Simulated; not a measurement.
BaTiO₃ in space group R3m (No. 160; Ba on 3a, Ti on 3a, O on 9b) at seven volumes, HSE06 in a plane-wave PAW code, shape and atoms relaxed at each. One row is withheld.

| V (Å³/atom) | P (GPa) |
|---|---|
| 11.777 | 14.39 |
| 12.166 | 8.35 |
| 12.554 | ? |
| 12.942 | -0.01 |
| 13.330 | -2.86 |
| 13.719 | -5.08 |
| 14.107 | -6.81 |

**Question.** Fit the shown pressures and predict the withheld one.

**Answer.** Third-order Birch–Murnaghan: P = (3/2)B₀(x^(7/2) − x^(5/2))[1 + (3/4)(B′ − 4)(x − 1)] with x = (V₀/V)^(2/3). Least squares on the six rows gives V₀ = 12.941 Å³/atom, B₀ = 108.6 GPa, B′ = 7.33. At V = 12.554, x = 1.0204 and P = 3.68 GPa. The run itself gave 3.65 GPa.

This is a known low-temperature phase of the composition, computed here at fixed volumes and zero temperature. The cell was relaxed with HSE06 under the symmetry of its start; its stability against distortions is not shown here. No spin polarisation was allowed. Spin–orbit coupling is left out wherever it is not named.

Potentials: the earlier of the program's two PAW sets. The files were generated under PBE; for other functionals the program regenerates the frozen cores, and for LDA and PBEsol the local potential too.
